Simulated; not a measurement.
A starting guess for SnTe:

```
CELL_PARAMETERS angstrom
      0.00000     3.45178     3.45178
      3.45178     0.00000     3.45178
      3.45178     3.45178     0.00000
ATOMIC_POSITIONS crystal
  Te 0.75000 0.75000 0.75000
  Sn 0.00000 0.00000 0.00000
```

Q: What pressure does PBEsol (plane waves, PAW) find here?

A: 2.4 GPa.

Q: Cell and atoms are relaxed under the start's symmetry. What changes?

A: The volume grows by 8.3 % and the energy changes by -23 meV/atom; space group F-43m. Structure at the end of this first relaxation, on a coarse k-mesh:
```
CELL_PARAMETERS angstrom
      0.00000     3.54529     3.54529
      3.54529     0.00000     3.54529
      3.54529     3.54529     0.00000
ATOMIC_POSITIONS crystal
  Te 0.75000 0.75000 0.75000
  Sn 0.00000 0.00000 0.00000
```

The cell is a constructed one: a structure type filled with these elements; the Crystallography Open Database copy checked does not list it. It is not the phase usual at ambient conditions (space group No. 225). The cell was relaxed with PBEsol under the symmetry of its start; its stability against distortions is not shown here. Spin–orbit coupling is left out wherever it is not named.

Potentials: the later of the program's two PAW sets.
